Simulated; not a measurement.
## How long does this run take?

```yaml
crystal:
  lattice:
    - [2.5655, -7.964, 0.0]
    - [2.5655, 7.964, 0.0]
    - [-1.2556165588, 0.0, 5.2746100384]
  atoms:
    - { symbol: Ca, position: [0.9175139417, 0.7739456584, 0.1384741713] }
    - { symbol: Ca, position: [0.7739456584, 0.9175139417, 0.6384741713] }
    - { symbol: Zn, position: [0.7475174854, 0.247338918, -0.0028888347] }
    - { symbol: Zn, position: [0.247338918, 0.7475174854, 0.4971111653] }
    - { symbol: Si, position: [0.6456534156, 0.3703728075, 0.5176724761] }
    - { symbol: Si, position: [0.3703728075, 0.6456534156, 0.0176724761] }
    - { symbol: H, position: [0.0607972959, 0.2273120651, 0.2156683127] }
    - { symbol: H, position: [0.2273120651, 0.0607972959, 0.7156683127] }
    - { symbol: H, position: [0.3045734674, 0.3297045614, 0.3913474767] }
    - { symbol: H, position: [0.3297045614, 0.3045734674, 0.8913474767] }
    - { symbol: O, position: [0.7859135302, 0.4689840482, 0.8181494416] }
    - { symbol: O, position: [0.4689840482, 0.7859135302, 0.3181494416] }
    - { symbol: O, position: [0.6430056485, 0.553671894, 0.4418527135] }
    - { symbol: O, position: [0.553671894, 0.6430056485, 0.9418527135] }
    - { symbol: Te, position: [0.0949958817, 0.179468664, 0.3533661932] }
    - { symbol: Te, position: [0.179468664, 0.0949958817, 0.8533661932] }
    - { symbol: O, position: [0.8403874197, 0.4248452759, 0.3463635752] }
    - { symbol: O, position: [0.4248452759, 0.8403874197, 0.8463635752] }
    - { symbol: O, position: [0.0353067947, 0.3212912267, 0.9516944744] }
    - { symbol: O, position: [0.3212912267, 0.0353067947, 0.4516944744] }
kpoints:
  mp_grid: { grid: [5, 5, 4] }
scf:
  occupations: { method: fermi_dirac, width: 0.02 }
hamiltonian:
  xc: pbe
  pseudopotentials: { kind: paw }
output:
  forces: true
  stress: true
  populations: true
  efg:
    quadrupole_moments_barn: { Ca: -0.0408, Zn: 0.122, H: 0.00285783, O: -0.02558 }
    contact_densities: true
relax:
  f_tol: 0.02
  max_steps: 60
```

```sh
dft run input.yaml --threads 4 --pin off --max-ram 8192MiB --backend cpu --events-out ev --progress --plain --runs-dir out
```

It runs on 4 threads of Intel Xeon Platinum 8259CL CPU @ 2.50GHz (Skylake/Cascade Lake) (x86_64; 32 cores open to the job, memory cap 8.0 GiB, no GPU), a shared host with a load of 0.4 a core.

**Question.** How much time and memory should be set aside?

**Answer.** About 5.1 min of wall time (19 min of CPU time) and 1.3 GiB. The run holds 136 valence electrons in 88 bands, about 4179 plane waves a k-point and 33 irreducible k-points, and took 128 SCF iterations, over 21 ionic steps. Times on a shared host vary by tens of per cent.
